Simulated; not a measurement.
C2H:
```yaml
crystal:
  lattice:
    - [2.53079, 0.00000, 0.00000]
    - [-1.26539, 2.19173, 0.00000]
    - [0.00000, 0.00000, 36.00000]
  atoms:
    - { symbol: C, position: [0.66667, 0.33333, 0.46483] }
    - { symbol: C, position: [0.00000, 0.00000, 0.47834] }
    - { symbol: C, position: [0.00000, 0.00000, 0.52166] }
    - { symbol: C, position: [0.33333, 0.66667, 0.53517] }
    - { symbol: H, position: [0.66667, 0.33333, 0.43403] }
    - { symbol: H, position: [0.33333, 0.66667, 0.56597] }
```
The layer is periodic in x and y and isolated along z.

Relaxed with PBE.

### Question
All from plane-wave PAW PBE, unless another level is named. Give the ionisation potential (Kohn–Sham).

### Answer
4.11 eV.

### Question
Next, the electron effective mass, in the valley at Γ?

### Answer
1.0 mₑ.

### Question
And the electron affinity (Kohn–Sham)?

### Answer
1.08 eV.

Space group P-3m1 (diamond (111) sheet of 2 bilayers). The layer was typed in or built on a layer type; whether it exists free-standing was not checked. The cell was relaxed with PBE under the symmetry of its start; whether a distortion lowers the energy is not shown.

Potentials: the later of the program's two PAW sets.

Edges and masses are those of Kohn–Sham bands, whose gap is no quasiparticle gap.
